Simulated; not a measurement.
SnH:
```
SnH
1.0
    4.71749     0.00000     0.00000
   -2.35875     4.08547     0.00000
    0.00000     0.00000    35.00000
Sn H
2 2
Cartesian
  0.00000   2.72365  17.08955
  2.35875   1.36182  17.91045
  0.00000   2.72365  15.35213
  2.35875   1.36182  19.64787
```
The layer is periodic in x and y and isolated along z.

Relaxed with PBE. Special points in fractions of this cell's reciprocal vectors: Γ (0.000, 0.000, 0.000); M (0.500, 0.000, 0.000); K (0.333, 0.333, 0.000).

Task: List the band energies nearest the valence-band maximum at these points for the unnamed program at the PBE level (PAW).

Result: In eV from the valence-band maximum; about four levels below and three above (degenerate sets whole), none deeper than 8.9 eV; points with the same levels are listed once.

| k | below | above |
|---|---|---|
| Γ | -5.27 -2.13 0.00 0.00 | 0.43 3.43 3.43 |
| M | -6.55 -2.92 -2.39 -1.18 | 1.60 3.54 4.12 |
| K | -7.15 -7.15 -2.56 -2.56 -2.39 | 3.89 3.89 4.05 |

Space group P-3m1 (capped honeycomb (chair)-type). The layer was typed in or built on a layer type; whether it exists free-standing was not checked. Symmetry was held in the PBE relaxation; whether a distortion lowers the energy is not shown. Scalar-relativistic: spin–orbit coupling is off unless named, which matters more the heavier the elements.

Potentials: the later of the program's two PAW sets.
